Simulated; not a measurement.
In the unnamed program at the PBE level (PAW), MoN in the rock salt structure (Fm-3m) relaxes to a = 4.335 Å. Mo has 6 nearest neighbours from 2.17 Å (octahedral); N has 6 nearest neighbours from 2.17 Å (octahedral). Against the elements it lies at 0.000 eV/atom, with no fitted shifts.

Electronic character: metallic (no gap). Gap from PBE with spin–orbit coupling: none (metallic). The magnetic state found is non-magnetic (starting moments vanished).

An equation-of-state fit gives a bulk modulus of 3280 kbar.

The start of the workflow was typed in or built on a structure type; the Crystallography Open Database copy checked does not list it. COD files the formula under space group No. 186, so this cell is another polymorph or a model. Its standing as an ambient phase is unchecked. The cell was relaxed with PBE under the symmetry of its start; its stability against distortions is not shown here. The workflow began spin-polarised and lost its moments. The references are the lowest solids computed at this level, not always the standard phases (solids in place of the gases). Scalar-relativistic: spin–orbit coupling is off unless named, which matters more the heavier the elements.

Potentials: the earlier of the program's two PAW sets.
